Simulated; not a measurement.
MoN$_{2}$:
```xyz
3
Lattice="1.4913 0.8610 4.4478 -1.4913 0.8610 4.4478 0.0000 -1.7221 4.4478" Properties=species:S:1:pos:R:3 pbc="T T T"
Mo     0.0000     0.0000    13.3407
N      0.0000     0.0000     5.5352
N      0.0000     0.0000     3.3547
```
Starting moments (μB, in the order of the atoms Mo N N): 0.0 0.5 0.4.

Relaxed with PBE+D3(BJ). Special points in fractions of this cell's reciprocal vectors: Γ (0.000, 0.000, 0.000); T (0.500, 0.500, 0.500); H2 (0.808, 0.192, 0.500); H0 (0.500, -0.192, 0.192); L (0.500, 0.000, 0.000); S0 (0.346, -0.346, 0.000); S2 (0.654, 0.000, 0.346); F (0.500, 0.000, 0.500).

### Question
List the band energies nearest the Fermi level at these points for DFT-PBE+D3(BJ) with PAW potentials.

### Answer
In eV from the Fermi level; about four levels below and three above (degenerate sets whole), none deeper than 8.9 eV; points with the same levels are listed once.

| k | below | above |
|---|---|---|
| Γ ↑ | -4.96 -4.96 -2.93 -2.93 | 1.00 1.92 3.45 3.45 |
| T ↑ | -5.02 -5.02 -2.80 -2.80 -1.64 | 2.30 3.59 3.59 |
| H2 ↑ | -3.70 -2.18 -0.71 -0.59 | 0.90 4.85 4.86 |
| L ↑ | -4.57 -3.65 -2.04 -0.26 | 0.26 2.54 2.96 |
| S0 ↑ | -3.69 -1.94 -0.85 -0.56 | 0.81 4.88 4.94 |
| F ↑ | -4.30 -3.73 -2.40 -0.87 | 0.05 2.57 2.81 |
| Γ ↓ | -4.77 -4.77 -2.67 -2.67 | 2.27 2.38 3.64 3.64 |
| T ↓ | -4.55 -2.55 -2.55 -0.68 | 2.99 3.78 3.78 |
| H2 ↓ | -3.48 -3.16 -1.70 -0.52 | 0.21 1.04 5.11 |
| L ↓ | -4.33 -4.23 -3.32 -1.74 | 0.44 1.01 2.68 |
| S0 ↓ | -3.63 -3.13 -1.51 -0.49 | 0.11 0.95 5.13 |
| F ↓ | -4.07 -4.06 -3.10 -2.08 | 0.03 0.56 2.72 |

Space group R3m. The start of the workflow was typed in or built on a structure type; neither database checked (COD, Materials Project) lists it. Its standing as an ambient phase is unchecked. The PBE+D3(BJ) relaxation kept the symmetry of its start; whether a distortion lowers the energy is not shown. Magnetic state: ferromagnetic, not a proven ground state. The moments sit mainly on the two N atoms (about 0.5 and 0.4 μB) and are parallel; Mo carries almost none. Its formation energy is positive at this level, so the cell may be metastable or incomplete. No Hubbard U is applied. Spin–orbit coupling is left out wherever it is not named.

Potentials: the earlier of the program's two PAW sets.
